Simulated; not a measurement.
SiO2 in space group P4_32_12 (No. 96; Pearson symbol tP36), PBEsol in a plane-wave PAW code, all energies at zero smearing, with the estimated change up to a 700 eV cutoff added, with one set of potentials and settings (totals compare only within such a set). Cell of 36 atoms (12 Si, 24 O): -20959.406 eV.

```csv
element,reference phase,E (eV/atom)
Si,"Fd-3m, 2 atoms in the cell",-621.4938
O,"C2/m, 4 atoms in the cell, spin-polarised",-558.3609
```

Formation energy per atom, worked out: (-20959.406 − 12×(-621.4938) − 24×(-558.3609))/36 = -2.801 eV/atom (-270 kJ per mol of atoms), at 0 K, without zero-point energy or fitted corrections.

The first step of the workflow began from a Materials Project structure, measured or hypothetical; the Crystallography Open Database files this formula in space group No. 96, but the cells were not matched. It is not the phase usual at ambient conditions (space group No. 92, 152, 154). The PBEsol relaxation kept the symmetry of its start; whether a distortion lowers the energy is not shown. The references are the lowest solids computed at this level, not always the standard phases (solids in place of the gases).

Potentials: the earlier of the program's two PAW sets. The files were generated under PBE; for other functionals the program regenerates the frozen cores, and for LDA and PBEsol the local potential too.
